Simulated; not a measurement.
Data:

CsCaH$_{3}$:
```yaml
crystal:
  lattice:
    - [4.54054, 0.00000, 0.00000]
    - [0.00000, 4.54054, 0.00000]
    - [0.00000, 0.00000, 4.54054]
  atoms:
    - { symbol: Cs, position: [0.00000, 0.00000, 0.00000] }
    - { symbol: Ca, position: [0.50000, 0.50000, 0.50000] }
    - { symbol: H, position: [0.50000, 0.00000, 0.50000] }
    - { symbol: H, position: [0.00000, 0.50000, 0.50000] }
    - { symbol: H, position: [0.50000, 0.50000, 0.00000] }
```

This is the PBEsol-relaxed structure.

Q: All from PBEsol (plane waves, PAW), unless another level is named. Estimate the formation energy from the elements (no fitted shifts).

A: -0.43 eV/atom.

Q: Next, the HSE06 gap on the PBEsol cell?

A: 4.26 eV.

Q: Predict the gap with spin–orbit coupling.

A: 2.83 eV.

Space group Pm-3m (cubic perovskite). The workflow started from a Materials Project entry (that database holds measured and hypothetical structures alike); the Crystallography Open Database copy checked does not list it. Whether it is the stable phase at ambient conditions was not checked. The PBEsol relaxation kept the symmetry of its start; whether a distortion lowers the energy is not shown. The references are the lowest solids computed at this level, not always the standard phases (solids in place of the gases). Spin–orbit coupling is left out wherever it is not named.

Potentials: the later of the program's two PAW sets.
